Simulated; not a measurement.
# How far is this InGa3P2 from the hull?

These are results of an electronic-structure code, DFT PBE, scalar-relativistic, plane waves, PAW, not measurements. All cells share a 420 eV cutoff and Γ-centred k meshes spaced at most about 0.3 Å⁻¹ (about 0.25 or finer for metals, 2π included). No spin polarisation.

The zero of energy is the elements' standard structures at the same level; no fitted shifts are applied. The references include black phosphorus.

These are static total energies at zero pressure. The reference form of P is held partly by dispersion forces, which this level lacks.

The competitors are the elements and 7 reference phases of this chemical system (from databases or known types: GaP, In3Ga, InGa, InGa3, InGaP2, InP, InP3), relaxed at the same level; other known phases may be missing.

The candidate was reached from: Li3LaP2 type (P-3m1).

```cif
data_structure
_symmetry_space_group_name_H-M 'P-3m1'
_symmetry_Int_Tables_number 164
_cell_length_a 4.6438
_cell_length_b 4.6438
_cell_length_c 6.4647
_cell_angle_alpha 90.000
_cell_angle_beta 90.000
_cell_angle_gamma 120.000
_cell_volume 120.73
loop_
_atom_site_label
_atom_site_type_symbol
_atom_site_symmetry_multiplicity
_atom_site_Wyckoff_symbol
_atom_site_fract_x
_atom_site_fract_y
_atom_site_fract_z
_atom_site_occupancy
In1 In 1 a 0.00000 0.00000 0.00000 1
Ga1 Ga 1 b 0.00000 0.00000 0.50000 1
Ga2 Ga 2 d 0.66667 0.33333 0.32717 1
P1 P 2 d 0.33333 0.66667 0.26923 1
```

The lowest competing mixture at this composition:

```
phase      space group             source  share of atoms  ΔE_f (eV/atom)
   In                -            element          0.1667         -0.0017
   Ga                -            element          0.1667         -0.0013
  GaP  F-43m (No. 216)  Materials Project          0.6667          -0.432
```

The lowest database cells of In (-0.0017) and Ga (-0.0013) lie slightly below the reference, hence the non-zero entries.

Q: What are the hull's energy here, the candidate's formation energy and its margin?

A: The hull lies at -0.289 eV/atom, the weighted sum of the last column. The candidate has 0.117 eV/atom, which is 0.41 eV/atom above it. The candidate matches no cell in the subsets of the Crystallography Open Database and the Materials Project at hand. A phase this far over the hull is unlikely to be made.
